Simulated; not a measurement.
# Data sheet: MgCdS₂ (DFT)

MgCdS2:
```xyz
4
Lattice="3.7535 0.0000 0.0000 0.0000 3.7535 0.0000 0.0000 0.0000 5.3126" Properties=species:S:1:pos:R:3 pbc="T T T"
Mg     1.8768     1.8768     2.6563
Cd     0.0000     0.0000     0.0000
S      0.0000     0.0000     2.6563
S      1.8768     1.8768     0.0000
```

Space group P4/mmm (No. 123); conventional cell a = b = 3.7535 Å, c = 5.3126 Å, α = β = γ = 90.00°.

Method: PBEsol in a plane-wave PAW code. Geometry: relaxed at this level of theory. Other levels are named where they apply.

Cell and energy:

* **Volume per atom**: 18.71 Å³
* **Density**: 4.46 g/cm³
* **Formation energy from the elements (no fitted shifts)**: -1.00 eV/atom

Electronic structure:

Electronic character: narrow gap, 0.29 eV on the 11×11×8 k-mesh; band edges between the mesh points can make it smaller
Density of states at the Fermi level: 0.00 states/eV per atom (mean over ±0.08 eV)
HSE06 gap on the PBEsol cell: 1.22 eV (on a 6×6×4 k-mesh)
Gap with spin–orbit coupling: about 0.08 eV on the mesh and path (the 0.29 eV without it is from a mesh alone, which can miss the band edges, so the difference is not a measure of the spin–orbit effect)

Mechanics:

* **Bulk modulus (Birch–Murnaghan fit)**: 81.6 GPa
* **Pressure derivative B′**: 4.4
* **Elastic constants (relaxed ions, GPa)**: C11 = 140, C12 = 54.9, C13 = 49.7, C33 = 145, C44 = 40.9, C66 = 48.0
* **Mechanical stability**: stable (all eigenvalues of C positive)
* **Hill bulk and shear moduli**: 81.6 and 43.9 GPa
* **Young's modulus**: 112 GPa
* **Poisson's ratio**: 0.27
* **Debye temperature from the elastic constants**: 392 K

Phonons:

* **Highest zone-centre frequency**: 273 cm⁻¹
* **Zone-centre stability**: no imaginary mode at Γ

The first step of the workflow began from a Materials Project structure, measured or hypothetical; the Crystallography Open Database copy checked does not list it. With Mg and Cd taken as one species the cell has the higher symmetry Fm-3m, so it may be an ordered model of a mixed-site phase. Its standing as an ambient phase is unchecked. Symmetry was held in the PBEsol relaxation. The elastic constants were run with smeared occupations, as for a metal (Fermi–Dirac, 0.1 eV). The phonons were run in the same way and hold no LO–TO term, though a polar crystal with a gap has such a splitting. The references are the lowest solids computed at this level, not always the standard phases. Spin–orbit coupling is left out wherever it is not named.

Potentials: the later of the program's two PAW sets.
